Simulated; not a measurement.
AlB2 (space group P6/mmm)

```
AlB2
1.0
    2.99783     0.00000     0.00000
   -1.49892     2.59620     0.00000
    0.00000     0.00000     3.26357
Al B
1 2
Direct
  0.00000   0.00000   0.00000
  0.66667   0.33333   0.50000
  0.33333   0.66667   0.50000
```

The relaxed cell is deformed in two ways at once: its volume V is scaled, and at that volume it is stretched along z (the c axis of the conventional cell) so that c/a changes. Fractional atomic positions are held.

Calculation: PBEsol (plane waves to 420 eV, PAW, scalar-relativistic). k mesh 18×18×14 (Γ-centred), Fermi-Dirac smearing 0.05 eV. Compression counts positive. With partly filled bands, the response to shear is sensitive to the k mesh, so small differences along c/a are uncertain. AlB2 was relaxed with its symmetry unable to fall. The PAW data are the program's earlier set.

At one point of the scan the stress tensor (GPa) is:

```
   10.6      0.0      0.0
    0.0     10.6      0.0
    0.0      0.0    -19.5
```

Q: Which point is it?
A. V/V₀ = 0.947, (c/a)/(c/a)₀ = 1.000
B. V/V₀ = 0.973, (c/a)/(c/a)₀ = 1.080
C. V/V₀ = 1.080, (c/a)/(c/a)₀ = 1.053
D. V/V₀ = 1.027, (c/a)/(c/a)₀ = 1.080

A: D, V/V₀ = 1.027, (c/a)/(c/a)₀ = 1.080

(Under strain, the slope of the energy per volume gives the stress and its curvature an elastic modulus.)
